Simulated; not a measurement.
The relaxed structure here is a generated cell of GaP: the first start was made by placing the elements on the sites of a structure type, and the end was not matched to a known phase here, so it may be hypothetical. Known forms of GaP include space group No. 216.

The end point of a relaxation of GaP. Space group P6₃/mmc (No. 194), NiAs type. All values below come from PBE (plane waves to 420 eV, PAW, scalar-relativistic).

Space group P6₃/mmc (No. 194); a = b = 3.619 Å, c = 6.121 Å, α = β = 90.00°, γ = 120.00°

```tsv
atom	site	symmetry	x	y	z
Ga	2a	-3m.	0.0000	0.0000	0.0000
P	2c	-6m2	0.3333	0.6667	0.2500
```

- Volume per atom: 17.35 Å³
- Band gap: no gap (metallic)
- Density of states at the Fermi level: about 0.42 states/eV/atom (0.05 eV Fermi–Dirac broadening, 15×15×8 k-mesh)
- Shortest distances: Ga–P 2.59 Å; Ga–Ga 3.06 Å
- k-mesh: 15×15×8

No spin polarisation in the result.

The run could not lose the symmetry of its start: the end is stationary, and may be a saddle point rather than a minimum.

All atoms sit on sites fixed by symmetry, so only the cell could relax.
